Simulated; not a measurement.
## Pressure gauges and gaskets: equation-of-state parameters at work

Bulk modulus and its pressure derivative give the pressure that a small compression needs; a soft, simple solid makes a sensitive pressure gauge, a stiff one a good anvil or seat.

The yardstick is MgO. Hydrostatic compression by 2 % of the volume (V₀/V = 1.0204), no change of phase.

Where the numbers come from: B₀, B₀′: r²SCAN, Birch–Murnaghan fit of energy against volume; volume per atom: r²SCAN, relaxed cell.

Definitions used: linear estimate = B₀ × compression; P = (B₀/B₀′)[(V₀/V)^B₀′ − 1]; modulus under load = B₀ + B₀′P; relative pressure = P/P_ref.

| crystal | B₀ (GPa) | B₀′ | V (Å³/atom) | linear estimate (GPa) | Murnaghan pressure (GPa) | modulus there (GPa) | pressure (relative) |
|---|---|---|---|---|---|---|---|
| SrPd2 (Fd-3m, cF24) | 90.8 | 4.9 | 20.21 | 1.8 | 1.927 | 100 | 0.55 |
| SrIr2 (Fd-3m, cF24) | 161 | 4.8 | 19.00 | 3.2 | 3.414 | 177 | 0.97 |
| Be5Au (F-43m, cF24) | 145 | 3.9 | 9.44 | 2.9 | 3.047 | 157 | 0.87 |
| MgO (rock salt), reference | 167 | 4.1 | 9.29 | 3.3 | 3.516 | 181 | 1.00 |

Runs started from generated or typed cells of the structure named: MgO. Whether these are the forms stable at ambient conditions was not checked: SrPd2 (Fd-3m, cF24); SrIr2 (Fd-3m, cF24); Be5Au (F-43m, cF24). Spin–orbit coupling is left out unless named.

Arithmetic for SrIr2 (Fd-3m, cF24):

- linear estimate: 161 × 2/100 = 3.2 GPa
- P = (161/4.8) × (1.0204^4.8 − 1) = 3.414 GPa
- modulus there: 161 + 4.8 × 3.414 = 177 GPa
- relative pressure: 3.414/3.516 = 0.97

By relative pressure (highest first): MgO (1.00 ± 0.050) ≈ SrIr2 (Fd-3m, cF24) (0.97 ± 0.049), Be5Au (F-43m, cF24) (0.87 ± 0.043), SrPd2 (Fd-3m, cF24) (0.55 ± 0.028). The ± follows from allowances picked for this note (B₀ 5 %, B₀′ 0.4), carried to first order and added in quadrature, each row's own inputs moving alone; ≈ joins neighbours closer than their two ± added in quadrature.

B₀′ is the least certain number of such a fit, often by half a unit. Where several phases of a formula are at hand, those over 0.1 eV/atom above the lowest were not drawn (by r²SCAN where it compared them, else by the largest value; a layered or molecular lowest phase counts only with a dispersion term); other phases could lie lower still. The rows are a sample and no shortlist: familiar crystals first, some related and some not, whatever their agreement with measurement; tables with many equal figures were not kept. Limits of the draw: no layered crystals, B₀′ of 2 to 8; no unfamiliar magnets, and cubic perovskites only if shown or known to be stable. As a rule kept out of such tables: 4f compounds, open-shell compounds run without a Hubbard term, cells found unstable in the tests at hand, cells close to a higher symmetry, and runs set to a pressure or over 12 % in volume from the crystal's fullest run.
